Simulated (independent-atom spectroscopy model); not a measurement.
X-ray reflectivity of MoSe₂ / HfO₂ / SnO₂ / PbS / Si

Simulated: specular X-ray reflectivity by Parratt recursion with Névot-Croce roughness and Henke factors; no beam divergence or background; θ is the grazing angle of incidence, not 2θ. Photon energy 17479.3 eV; layers from the top.

```tsv
layer	density (g/cm³)	thickness (nm)	roughness of its top (nm)
MoSe₂	6.05	33.2	0.55
HfO₂	8.62	4.08	0.15
SnO₂	6.51	9.9	0.73
PbS	7.22	6.17	0.7
Si	2.33	substrate	0.5
```

```
θ (°)  log₁₀ R
 0.06    -0.02
 0.07    -0.02
 0.08    -0.03
 0.09    -0.03
  0.1    -0.04
 0.11    -0.05
 0.12    -0.06
 0.13    -0.07
 0.14    -0.10
 0.15    -0.20
 0.16    -0.82
 0.17    -0.62
 0.18    -1.23
 0.19    -1.52
  0.2    -1.00
 0.21    -1.12
 0.22    -4.45
 0.23    -1.40
 0.24    -1.41
 0.25    -1.92
 0.26    -2.13
 0.27    -2.81
 0.28    -2.08
 0.29    -1.68
  0.3    -1.89
 0.31    -3.20
 0.32    -2.53
 0.33    -2.21
 0.34    -2.42
 0.35    -2.51
 0.36    -2.60
 0.37    -3.74
 0.38    -2.84
 0.39    -2.32
  0.4    -2.42
 0.41    -3.24
 0.42    -3.55
 0.43    -2.92
 0.44    -3.17
 0.45    -3.37
 0.46    -2.94
 0.47    -3.03
 0.48    -4.14
 0.49    -3.51
  0.5    -3.01
 0.51    -3.18
 0.52    -3.98
 0.53    -3.69
 0.54    -3.50
 0.55    -4.18
```

The reflectivity stays below one half from 0.16° on. Away from its ends the grid shows 10 minima deeper than 0.02 in log₁₀ R, and log₁₀ R is -4.2 at 0.55°. Above the critical angle this step would barely resolve the fastest fringes.
